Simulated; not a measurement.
**Al3Ni2 and its competing phases**

Method: DFT PBE, scalar-relativistic, plane waves, PAW. Settings: cutoff 420 eV, Γ-centred meshes spaced at most about 0.3 Å⁻¹, and about 0.25 Å⁻¹ or finer for metals (2π included), Gaussian smearing. No spin polarisation.

Formation energies are uncorrected and refer to the elements' standard structures at the same level.

Temperature and zero-point effects are left out.

The competitors are the elements and 7 reference phases of this chemical system (from databases or known types: Al3Ni, Al3Ni2, Al3Ni5, Al4Ni3, AlNi, AlNi2, AlNi3), relaxed at the same level; other known phases may be missing.

The candidate was reached from: Ni/Al ordered on a cell of Cd.

```cif
data_structure
_symmetry_space_group_name_H-M 'P6_3/mmc'
_symmetry_Int_Tables_number 194
_cell_length_a 2.7922
_cell_length_b 2.7922
_cell_length_c 19.7437
_cell_angle_alpha 90.000
_cell_angle_beta 90.000
_cell_angle_gamma 120.000
_cell_volume 133.31
loop_
_atom_site_label
_atom_site_type_symbol
_atom_site_symmetry_multiplicity
_atom_site_Wyckoff_symbol
_atom_site_fract_x
_atom_site_fract_y
_atom_site_fract_z
_atom_site_occupancy
Al1 Al 4 f 0.33333 0.66667 0.05917 1
Al2 Al 2 c 0.33333 0.66667 0.25000 1
Ni1 Ni 4 f 0.33333 0.66667 0.84637 1
```

Problem. Is it stable, and against what?

Solution. Not the lowest form: another structure of the same formula lies lower. Its formation energy is -0.359 eV/atom. The lowest competing phase at this composition is this:

```
 phase      space group             source  share of atoms  ΔE_f (eV/atom)
Al3Ni2  P-3m1 (No. 164)  Materials Project          1.0000          -0.612
```

The candidate lies 0.25 eV/atom above this phase. The candidate matches no cell in the subsets of the Crystallography Open Database and the Materials Project at hand. A phase this far over the hull is unlikely to be made.
